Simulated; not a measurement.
Level of theory: DFT, LDA, scalar-relativistic, no spin polarisation; plane waves to 420 eV with PAW datasets, 10×10×6 k-mesh, Gaussian smearing of 0.05 eV; PAW files: the program's generated set soft_2.

The calculation on YXN2, where X is one element, gave:

```
Space group                                           : P4/mmm (No. 123)
Conventional cell                                     : a = 3.533 Å, b = 3.533 Å, c = 4.948 Å, α = 90.00°, β = 90.00°, γ = 90.00°
Volume                                                : 15.44 Å³/atom
Band gap                                              : zero (metallic)
Density of states at the Fermi level                  : 0.26 states/(eV·atom)
f electrons (orthogonalised atomic orbitals)          : X 0.70
Formation energy from the elements (0 K, uncorrected) : -1.93 eV/atom
```

Sites: N on 1b, N on 1c, X on 1d, Y on 1a.

Problem. Which element is X?
A. Ra
B. Pa
C. Ac
D. Th

Solution. D. X is Th, so the compound is YThN2.

The chain of runs began from a structure of the Materials Project database, expanded in volume; all values here are this work's own. Such entries can be computed or ordered models and not known phases.

Spin–orbit coupling, which matters for such heavy elements, is left out. The cell is a metal with an odd number of electrons, and spin polarisation wasn't tried.

The LDA single point behind this (4 atoms in its input) needed 12 s of wall time on 4 threads (processor not recorded). Launch command: `dft run input.yaml --threads 4 --pin off --max-ram 4096MiB --backend cpu --events-out ev --progress --plain --runs-dir out`. The program was a development build.
